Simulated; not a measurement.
Input:

Input:
```yaml
crystal:
  lattice:
    - [0.0, 2.3521, 2.3521]
    - [2.3521, 0.0, 2.3521]
    - [2.3521, 2.3521, 0.0]
  atoms:
    - { symbol: Ni, position: [0.0, 0.0, 0.0], spin: 2.0 }
    - { symbol: Al, position: [0.5, 0.5, 0.5], spin: 0.0 }
kpoints:
  mp_grid: { grid: [12, 12, 12] }
basis: { xc_grid: 2 }
hamiltonian:
  xc: pbe
  pseudopotentials: { paw: { folder: ./paw }, kind: paw }
magnetization: { spin_polarized: true }
scf:
  occupations: { method: gaussian, width: 0.1 }
relax:
  f_tol: 0.02
  max_steps: 150
  cell: {}
output: { eigenvalues: true, populations: true }
```

Output (shortened):

```
Pseudopotential: Ni, paw, valence charge 18
Pseudopotential: Al, paw, valence charge 3
Functional definition: PBE
Crystal: 2 atoms, lattice volume = 26.025 Å³
Basis set: ecut = 420 eV, 531 PW (Γ), exchange–correlation on 48×48×48 points (8 copies of the dense FFT grid, shifted against one another)
Bands: 16, of which v1, the nominal top of the filled ones, is band 11 counted from 1 (10 counted from 0)
Symmetry: 48 space group operations
Space group: Fm-3m (ITA 225), of the structure as read, at distance tolerance 3.0e-5 Å
k-points: 72 of 1728
Starting moments: Σ|m| = 2 μB on 1 of 2 sites
Mixer restart at iter 1: flushing history
Mixer restart at iter 2: flushing history
WARN: the starting moments were not kept: the SCF closed with an absolute magnetisation of 1.5e-6 μB, where they sum to 2 μB in size (1 site) …
SCF 1 converged in 13 iterations: F = -6377.192559 eV  dr2 = 9.73e-10
relax step   1: F+E_penalty+E_count = -6377.19255879 eV  Δ(F+E_penalty+E_count) = +0.000e0 eV  max|allowed force component| = 0.0 eV/Å  Δτ_max = 0.0000 Å  P = +12.989 GPa  Ω = 26.025 Å³  (13 SCF iters, dr2 threshold 1.00e-7 eV, accepted)
Crystal: 2 atoms, lattice volume = 27.299 Å³
Starting moments: Σ|m| = 2 μB on 1 of 2 sites; this step starts from the density that it was given
the starting moments were not kept: the SCF closed with an absolute magnetisation of 2.0e-6 μB, where they sum to 2 μB in size (1 site) …
SCF 2 converged in 9 iterations: F = -6377.266003 eV  dr2 = 6.24e-8
relax step   2: F+E_penalty+E_count = -6377.26600271 eV  Δ(F+E_penalty+E_count) = -7.344e-2 eV  max|allowed force component| = 0.0 eV/Å  Δτ_max = 0.0000 Å  P = +5.870 GPa  Ω = 27.299 Å³  energy of the carried Pulay correction = -4.061e-4 eV  (9 SCF iters, dr2 …
Crystal: 2 atoms, lattice volume = 28.446 Å³
Basis set: ecut = 420 eV, 537 PW (Γ), exchange–correlation on 48×48×48 points (8 copies of the dense FFT grid, shifted against one another)
the starting moments were not kept: the SCF closed with an absolute magnetisation of 1.8e-6 μB, where they sum to 2 μB in size (1 site) …
SCF 3 converged in 9 iterations: F = -6377.288655 eV  dr2 = 2.46e-8
relax step   3: F+E_penalty+E_count = -6377.28865517 eV  Δ(F+E_penalty+E_count) = -2.265e-2 eV  max|allowed force component| = 0.0 eV/Å  Δτ_max = 0.0000 Å  P = +0.729 GPa  Ω = 28.446 Å³  energy of the carried Pulay correction = -7.557e-4 eV  (9 SCF iters, dr2 …
Crystal: 2 atoms, lattice volume = 28.634 Å³
the starting moments were not kept: the SCF closed with an absolute magnetisation of 1.1e-6 μB, where they sum to 2 μB in size (1 site) …
SCF 4 converged in 8 iterations: F = -6377.289014 eV  dr2 = 4.76e-8
relax step   4: F+E_penalty+E_count = -6377.28901429 eV  Δ(F+E_penalty+E_count) = -3.591e-4 eV  max|allowed force component| = 0.0 eV/Å  Δτ_max = 0.0000 Å  P = -0.017 GPa  Ω = 28.634 Å³  energy of the carried Pulay correction = -8.116e-4 eV  (8 SCF iters, dr2 …
Crystal: 2 atoms, lattice volume = 28.634 Å³
the starting moments were not kept: the SCF closed with an absolute magnetisation of 2.0e-10 μB, where they sum to 2 μB in size (1 site) …
SCF 5 converged in 10 iterations: F = -6377.290068 eV  dr2 = 1.26e-11
relax step   5: F+E_penalty+E_count = -6377.29006781 eV  Δ(F+E_penalty+E_count) = -1.054e-3 eV  max|allowed force component| = 0.0 eV/Å  Δτ_max = 0.0000 Å  P = +0.038 GPa  Ω = 28.634 Å³  stress off target by 3.84e-2 GPa  SCF on the basis re-selected at this …
the relaxation's final electronic state is not compared with the one that a single-point calculation of its input finds at the relaxed geometry …
SCF converged after 10 iterations
Magnetization:  0.0000 μB (10.5000 up, 10.5000 down)
Absolute magnetization: 0.0000 μB (∫|ρ↑−ρ↓|, with the PAW one-centre terms)
Spin contamination: 0.0000 ħ² per cell (⟨S²⟩ above its minimum at these occupations)
Per-site moments (μB) at R_I (Å): [(4.275430178957308e-11, 1.0016355965938064), (-2.1083900339752374e-11, 1.0016355965938064)]
Free energy (F): -6377.290068 eV
Harris-Foulkes:  -6377.290068 eV  (|F-HF|=1.36e-11)
Internal energy: -6377.285620 eV  (E = F + TS)
E sigma→0 (E₀):  -6377.287844 eV
Entropy (-TS):   -0.004448 eV (-2.224 meV/atom)
Fermi energy:    10.916251 eV
--- Per-component energies (eV) ---
  E_band       = -391.547266
  E_kinetic    = 365.890340
  E_local      = -3971.336254  (includes V_loc(G=0)·N_el)
  E_nonlocal   = -105.158890
  E_hartree    = 2053.199986
  E_xc         = -150.189110
  E_vxc        = -174.256109  (∫ρ·V_xc dr)
  E_paw        = -2131.731731  (= ΣΔE_a)
  E_vpaw       = -613.086980  (= ΣTr[D̂ρ^β])
  E_aug_tail   = 0.000977  (compensation charges beyond the density's cutoff)
  E_ewald      = -2437.960938
  E_smearing   = -0.004448  (= −TS)
  E_closure    = 0.000000  (closes the sum)
  Σ components = -6377.290068   (vs F -6377.290068, Δ=0.00e0)
--- Forces (eV/Å), atoms counted from 1 ---
  atom   1  Ni     0.00000000     0.00000000     0.00000000
  atom   2  Al     0.00000000     0.00000000     0.00000000
  max |Σ_I F_I| component: 0.0 eV/Å
--- Stress (GPa, compression-positive) ---
        0.038405       0.000000       0.000000
        0.000000       0.038405       0.000000
        0.000000       0.000000       0.038405
  P = ⅓ Tr σ = 0.0384 GPa (0.384 kbar)
--- Band table (eV; the first three rows and the last of 144) ---
  k-point 0 ↑: bands = ["-92.0292", "-52.4554", "-52.4554", "-52.4554", "1.1625", "8.9214", "8.9214", "8.9214", "8.9827", "8.9827", "17.6286", "17.6286", "17.6286", "21.3699", "21.3699", "21.3699"]
  k-point 1 ↑: bands = ["-92.0291", "-52.4557", "-52.4555", "-52.4555", "1.2970", "8.8745", "8.9240", "8.9240", "8.9843", "8.9843", "16.6671", "17.5736", "17.5736", "20.9054", "21.6045", "21.6045"]
  k-point 2 ↑: bands = ["-92.0291", "-52.4565", "-52.4556", "-52.4556", "1.6979", "8.7279", "8.8420", "8.8420", "9.0823", "9.0823", "14.7671", "17.4634", "17.4634", "20.5086", "21.8619", "21.8619"]
  k-point 71 ↓: bands = ["-92.0289", "-52.4583", "-52.4583", "-52.4573", "6.5845", "7.8313", "7.8313", "8.4576", "9.7327", "10.3145", "10.7190", "10.7190", "11.7074", "21.9727", "22.0220", "22.0220"]
--- Relaxed structure (4 steps of the walk, 4 accepted, 1 SCFs on fresh bases) ---
  F+E_penalty+E_count = -6377.29006781 eV   max|allowed force component| = 0.0 eV/Å   (the final SCF, on the basis selected at the relaxed cell)
  cell:  # Å, volume = 28.6344 Å³
    - [0.0, 2.428207506894076, 2.428207506894076]
    - [2.428207506894076, 0.0, 2.428207506894076]
    - [2.428207506894076, 2.428207506894076, 0.0]
  atoms:
    - { symbol: Ni, position: [0.0, 0.0, 0.0] }
    - { symbol: Al, position: [0.5, 0.5, 0.5] }
--- Löwdin populations: 2 sites ---
  site symbol       q [e]    m [muB]
     0     Ni     17.6320     0.0000
     1     Al      3.2342     0.0000
  spilling = 0.006369 (of n_electrons = 21.000000)
```

Cost: very roughly 50 core-seconds on shared cores.

The start of the workflow was typed in or built on a structure type; neither database checked (COD, Materials Project) lists it. It is not the phase usual at ambient conditions (space group No. 221). Symmetry was held in the PBE relaxation; whether a distortion lowers the energy is not shown. The workflow began spin-polarised and lost its moments.

Potentials: the earlier of the program's two PAW sets.

The program is a plane-wave DFT code.
